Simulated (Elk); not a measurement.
## Band structure of LaSb

```
CELL_PARAMETERS angstrom
4.17050 0.00000 0.00000
0.00000 4.17050 0.00000
0.00000 0.00000 3.50371
ATOMIC_POSITIONS crystal
La 0.00000 0.00000 0.00000
Sb 0.50000 0.50000 0.50000
```

Atoms are numbered in the order listed.

The conventional cell has a = 4.170 Å, b = 4.170 Å, c = 3.504 Å, α = 90.00°, β = 90.00°, γ = 90.00°. La (atom 1) is surrounded by 8 Sb at 3.43 Å and 2 La at 3.50 Å. Sb (atom 2) is surrounded by 8 La at 3.43 Å and 2 Sb at 3.50 Å.

Structure from Materials Project entry mp-10177 (possibly hypothetical), not relaxed further.

No spin–orbit coupling, which matters for the heavy atoms here.

Level of theory: DFT, TB-mBJ exchange potential with LDA correlation, all-electron APW+lo, Dirac cores, scalar-relativistic bands in Elk 11.2.3 with local patches.

The runs use a Γ-centred 7×7×8 k mesh, Fermi–Dirac smearing of 0.0816 eV, R·Kmax = 8 on the mean sphere radius, lmax = 10, no spin polarisation; local orbitals for empty d or f shells were added to the species files; no run of a second program bears this one out, and levels, gaps and moments can depend on Elk's basis and start.

Points in fractions of the reciprocal vectors of this cell: Γ (0, 0, 0), X (0, 0.5, 0), M (0.5, 0.5, 0), Z (0, 0, 0.5), R (0, 0.5, 0.5), A (0.5, 0.5, 0.5). The path joins them by straight lines in the order Γ–X–M–Γ–Z–R–A–Z–X; legs that retrace an earlier one aren't tabulated. Energies are in eV from the Fermi level.

Problem. Metal or insulator at this level of theory?

Solution. No gap opens: metallic or semimetallic.

Problem. Tabulate bands 10 to 16, counted from the lowest band of the run, along the path.

Solution. 
| k (1/Å) | point | band 10 | band 11 | band 12 | band 13 | band 14 | band 15 | band 16 |
| --- | --- | --- | --- | --- | --- | --- | --- | --- |
| 0.00 | Γ | -10.26 | -0.88 | -0.85 | -0.79 | -0.79 | 0.93 | 1.11 |
| 0.25 |  | -10.01 | -2.24 | -1.18 | -0.74 | 0.12 | 0.91 | 1.06 |
| 0.50 |  | -9.45 | -3.73 | -1.80 | -0.49 | 0.83 | 0.88 | 0.96 |
| 0.75 | X | -9.12 | -4.39 | -2.05 | -0.35 | 0.76 | 0.86 | 1.08 |
| 1.00 |  | -9.22 | -4.01 | -2.21 | -0.26 | 0.81 | 0.97 | 1.04 |
| 1.26 |  | -9.43 | -3.13 | -2.43 | -0.31 | 0.87 | 1.01 | 1.05 |
| 1.51 | M | -9.54 | -2.51 | -2.51 | -0.60 | 0.89 | 1.07 | 1.07 |
| 1.77 |  | -9.44 | -3.07 | -2.45 | -0.30 | 0.87 | 1.00 | 1.05 |
| 2.04 |  | -9.52 | -3.21 | -2.21 | -0.27 | 0.87 | 0.91 | 0.98 |
| 2.31 |  | -9.99 | -2.05 | -1.70 | -0.53 | 0.26 | 0.91 | 1.06 |
| 2.57 | Γ | -10.26 | -0.88 | -0.85 | -0.79 | -0.79 | 0.93 | 1.11 |
| 2.80 |  | -10.04 | -0.85 | -0.85 | -0.79 | -0.75 | 0.51 | 1.11 |
| 3.02 |  | -9.48 | -2.19 | -1.08 | -1.08 | -0.39 | 0.85 | 1.13 |
| 3.24 |  | -8.74 | -3.83 | -1.38 | -1.38 | 0.13 | 1.07 | 1.08 |
| 3.47 | Z | -8.31 | -4.59 | -1.52 | -1.52 | 0.52 | 0.85 | 1.12 |
| 3.72 |  | -8.38 | -4.29 | -1.72 | -1.31 | 0.68 | 1.05 | 1.13 |
| 3.97 |  | -8.51 | -3.60 | -1.95 | -0.75 | 0.44 | 0.99 | 1.14 |
| 4.22 | R | -8.59 | -3.15 | -1.99 | -0.24 | -0.01 | 0.72 | 1.16 |
| 4.47 |  | -8.43 | -3.48 | -2.66 | -1.51 | 0.51 | 1.09 | 1.20 |
| 4.72 |  | -8.04 | -4.01 | -3.48 | -3.11 | 1.12 | 1.19 | 1.23 |
| 4.98 | A | -7.79 | -4.23 | -3.79 | -3.79 | 1.13 | 1.24 | 1.24 |
| 5.24 |  | -8.05 | -4.01 | -3.57 | -2.92 | 1.12 | 1.19 | 1.22 |
| 5.51 |  | -8.34 | -3.82 | -2.93 | -1.13 | 0.87 | 1.10 | 1.12 |
| 5.77 |  | -8.37 | -4.28 | -2.05 | -1.01 | 0.74 | 1.06 | 1.07 |
| 6.04 | Z | -8.31 | -4.59 | -1.52 | -1.52 | 0.52 | 0.85 | 1.12 |
| 6.27 |  | -8.60 | -4.01 | -1.55 | -1.37 | 0.37 | 1.06 | 1.10 |
| 6.51 |  | -9.05 | -2.88 | -1.80 | -1.15 | 0.52 | 1.00 | 1.04 |
| 6.74 |  | -9.24 | -3.06 | -1.39 | -1.23 | 0.51 | 0.90 | 1.05 |
| 6.98 |  | -9.19 | -3.98 | -1.85 | -0.30 | 0.13 | 1.04 | 1.08 |
| 7.21 | X | -9.12 | -4.39 | -2.05 | -0.35 | 0.76 | 0.86 | 1.08 |

Time and hardware: the Elk run behind this (2 atoms in its input) took 2.1 min of wall time on one thread of Arm Neoverse V2. Launch command: `OMP_NUM_THREADS=1 elk`. The host was shared with other jobs, which can slow a run.
